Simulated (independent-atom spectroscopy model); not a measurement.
**Electron backscattering and penetration of SmCoSb₂**

Material: SmCoSb₂, density 8.16 g/cm³ (from a DFT-relaxed cell). Monte Carlo simulation with 6000 electron tracks, free-atom Dirac elastic cross sections and the Joy-Luo stopping power; no straggling, secondaries or channelling.

Input settings:

```yaml
task: "sem"
elements: ["Sm", "Co", "Sb"]
counts: [1, 1, 2]
density: 8.16   # g/cm^3
beam_energy: [3, 7, 20]   # keV
tilt: 0   # deg
```

Beam tilt 0° from the normal.

| beam (keV) | backscatter coefficient | mean exit energy / beam energy | depth holding 99 % of tracks (nm) | median deposition depth (nm) | radius holding 90 % of exits (nm) |
| --- | --- | --- | --- | --- | --- |
| 3 | 0.39 | 0.72 | 68 | 20 | 33 |
| 7 | 0.40 | 0.73 | 230 | 67 | 120 |
| 20 | 0.40 | 0.74 | 1200 | 350 | 630 |

Run: 1.2 s of CPU time on 1 thread of Intel(R) Xeon(R) Processor @ 2.60GHz (shared host), peak memory 0.87 GiB.
